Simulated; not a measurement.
The slice is one period of a {100} plane through atoms; its size isn't given.

Level of theory: PBEsol (plane waves to 420 eV, PAW, scalar-relativistic). These are valence fields of a PAW run, semicore shells included where kept as valence: close to a nucleus they are smooth pseudo fields.

```
|****++++==::....          ....::==++++**|
|**++++==--::....          ....::--==++++|
|++++====--::..................::--====++|
|====----::........::::::........::----==|
|--::::::......::----------::......::::::|
|::..........::--==++++++==--::..........|
|..........::--==++**##**++==--::........|
|      ....--==++##%%%%%%##++==--....    |
|      ..::--++**%%@@@@@@%%**++--::..    |
|      ..::--++##%%@@@@@@%%##++--::..    |
|      ..::--++**%%@@@@@@%%**++--::..    |
|      ....--==++##%%%%%%##++==--....    |
|..........::--==++**##**++==--::........|
|::..........::--==++++++==--::..........|
|--::::::......::----------::......::::::|
|====----::........::::::........::----==|
|++++====--::..................::--====++|
|**++++==--::....          ....::--==++++|
|****++++==::....          ....::==++++**|
|******++==--::..          ..::--==++****|
```
Scale: ten equal steps from -0.78 (start of ' ') to 1.76 (end of '@'), in the order ' .:-=+*#%@'. Values: log₁₀ of the valence density in e/Å³. The map has 20 points along u (two characters each, u = 0 at the left) and 20 along v (v = 0 in the bottom row). The scale is logarithmic, as a density can span decades between atoms and voids.

```
|xxxxxx@@@@@@**--..      ..--**@@@@@@xxxx|
|xxxx@@@@@@%%++..          ..++%%@@@@@@xx|
|@@@@@@@@@@**::              ::**@@@@@@@@|
|@@@@@@@@##--        ..        --##@@@@@@|
|@@@@%%**--      ..::::::..      --**%%@@|
|****++::      ..::==++==::..      ::++**|
|----..      ..--**%%@@%%**--..      ..--|
|....      ..::**@@xxxxxx@@**::..      ..|
|          ::==%%xxxxxxxxxx%%==::        |
|        ..::++@@xxxxxxxxxx@@++::..      |
|          ::==%%xxxxxxxxxx%%==::        |
|....      ..::**@@xxxxxx@@**::..      ..|
|----..      ..--**%%@@%%**--..      ..--|
|****++::      ..::==++==::..      ::++**|
|@@@@%%**--      ..::::::..      --**%%@@|
|@@@@@@@@##--        ..        --##@@@@@@|
|@@@@@@@@@@**::              ::**@@@@@@@@|
|xxxx@@@@@@%%++..          ..++%%@@@@@@xx|
|xxxxxx@@@@@@**--..      ..--**@@@@@@xxxx|
|xxxxxx@@@@@@**--..      ..--**@@@@@@xxxx|
```
Scale: ten equal steps from 0.09 (start of ' ') to 0.82 (end of '@'), in the order ' .:-=+*#%@'. Values: electron localisation function (ELF). The map has 20 points along u (two characters each, u = 0 at the left) and 20 along v (v = 0 in the bottom row). Points within 0.4 Å of a nucleus are blanked (x), as the pseudised field means little there.

### Question
Which relaxed crystal do these maps come from?
A) CoO (rock salt)
B) hypothetical YSi (rock salt)
C) SrO (rock salt)
D) hypothetical CrGe (rock salt)

### Answer
A, CoO (rock salt). Atoms on the slice: O at (0.00, 0.00); Co at (0.50, 0.50)

All were relaxed with their symmetry unable to fall. CoO is run spin-polarised and with no Hubbard U; the real compound is an antiferromagnetic insulator, a state that this run doesn't describe. CrGe was placed on the rocksalt prototype; in this space group it isn't among the measured cells at hand, so it is a hypothetical phase, unless it forms under other conditions. Relaxed CoO ends ferromagnetic. Relaxed CrGe ends ferromagnetic. YSi is run without spin polarisation. YSi was placed on the rocksalt prototype; in this space group it isn't among the measured cells at hand, so it is a hypothetical phase, unless it forms under other conditions. Other magnetic orders were not checked, so this need not be the ground state. (This holds for the magnetic or f-shell members.)
